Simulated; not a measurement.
## From the elastic tensor of VPt to moduli and sound speeds

These are results of DFT PBEsol, scalar-relativistic, plane waves, PAW, not measurements. Cutoff 420 eV, 16×16×12 k-points (Γ-centred), Fermi-Dirac smearing of 0.15 eV. No spin polarisation.

Symmetry: P4/mmm, No. 123, tetragonal system. The conventional cell has a = 2.674 Å, b = 2.674 Å, c = 3.861 Å, α = 90.00°, β = 90.00°, γ = 90.00°. V (site symmetry 4/mmm) is surrounded by 4 V at 2.67 Å and 8 Pt at 2.70 Å. Pt (site symmetry 4/mmm) is surrounded by 4 Pt at 2.67 Å and 8 V at 2.70 Å.

In a metal, frequencies and elastic constants depend on the k mesh and the smearing, soft modes and shear constants most. Spin–orbit coupling is left out, which can shift energies with elements as heavy as these.

Relaxed-ion constants (GPa, on the Cartesian axes of the calculation):
```
555.0  74.8 171.1   0.0   0.0   0.0
 74.8 555.0 171.1   0.0   0.0   0.0
171.1 171.1 444.2   0.0   0.0   0.0
  0.0   0.0   0.0 174.8   0.0   0.0
  0.0   0.0   0.0   0.0 174.8   0.0
  0.0   0.0   0.0   0.0   0.0  75.6
```

Density 14.799 g/cm³; 2 atoms in 27.61 Å³.

The values that follow are for a polycrystal of randomly turned grains, by Hill's mean where one number stands.

```
Bulk modulus, Voigt / Reuss / Hill          : 265.3 / 265.3 / 265.3 GPa
Shear modulus, Voigt / Reuss / Hill         : 160.9 / 138.8 / 149.8 GPa
Young's modulus                             : 378 GPa
Poisson ratio                               : 0.262
Pugh ratio B/G                              : 1.77 (over 1.75, the rule of thumb for ductile)
Universal anisotropy index                  : 0.80
Longitudinal and transverse sound speeds    : 5606 and 3182 m/s
Debye temperature from the mean sound speed : 439 K
```

Cost: 1 run of about 6.8 core-minutes, on Arm Neoverse N1 (shared hosts).